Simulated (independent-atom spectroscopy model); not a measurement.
k-ratios are calculated against notional pure-element standards by Monte Carlo with 8000 tracks; absorption is included, secondary fluorescence is not, and H to Be give no line.

Q: At 15 keV and take-off angle 40° a compound of density 11.868 g/cm³ gives the k-ratios Bi Mα 0.781, Pd Lα 0.164. It holds only these elements. What is its simplest formula?

A: The composition follows by iterating the matrix correction: Bi₂Pd, with mass fractions Bi 79.7 %, Pd 20.3 %. The matrix corrections, mass fraction over k-ratio, are Bi 1.02, Pd 1.24; the escaping fractions of the generated X-rays are Bi 0.80, Pd 0.63.

Run: 0.60 s of CPU time on 1 thread of Intel(R) Xeon(R) Processor @ 2.60GHz (shared host), peak memory 0.87 GiB. The time includes the standards where they had not yet been cached.
